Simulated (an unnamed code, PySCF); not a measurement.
# FSn+ (SMILES [F][Sn+]): properties at several levels of theory

| quantity | value | level | conditions |
|---|---|---|---|
| highest occupied level | -19.06 eV | HF/def2-TZVPD, PySCF | [1] |
| highest occupied level | -15.16 eV | PBE/def2-TZVPD, PySCF | [1] |
| highest occupied level | -16.43 eV | PBE0/def2-TZVPD, PySCF | [2] |
| highest occupied level | -18.75 eV | ωB97X/def2-TZVPD, PySCF | [2] |
| highest occupied level | -18.75 eV | ωB97X/def2-TZVPD, PySCF | [1] |
| mean static polarisability | 26.2 bohr³ | HF/def2-TZVPD, PySCF | [1] |
| mean static polarisability | 25.9 bohr³ | PBE/def2-TZVPD, PySCF | [1] |
| mean static polarisability | 25.8 bohr³ | PBE0/def2-TZVPD, PySCF | [2] |
| mean static polarisability | 25.6 bohr³ | ωB97X/def2-TZVPD, PySCF | [2] |
| mean static polarisability | 25.5 bohr³ | ωB97X/def2-TZVPD, PySCF | [1] |
| orbital gap | 12.70 eV | HF/def2-TZVPD, PySCF | [1] |
| orbital gap | 5.08 eV | PBE/def2-TZVPD, PySCF | [1] |
| orbital gap | 7.12 eV | PBE0/def2-TZVPD, PySCF | [2] |
| orbital gap | 11.44 eV | ωB97X/def2-TZVPD, PySCF | [1] |
| orbital gap | 11.41 eV | ωB97X/def2-TZVPD, PySCF | [2] |
| vertical electron affinity (to the doublet; negative means unbound) | 6.98 eV | CCSD(T)/CBS(def2-TZVPPD,def2-QZVPPD), the unnamed code | [3] |
| vertical ionisation energy (to the doublet) | 19.05 eV | CCSD(T)/CBS(def2-TZVPPD,def2-QZVPPD), the unnamed code | [3] |

[1] gas phase, geometry PBE0-D3(BJ)/def2-TZVP. [2] gas phase, geometry B3LYP-D3(BJ)/def2-TZVP. [3] geometry B3LYP-D3(BJ)/def2-TZVP (unnamed code). Frozen core, no spin-orbit coupling.

Read each number with its level of theory.
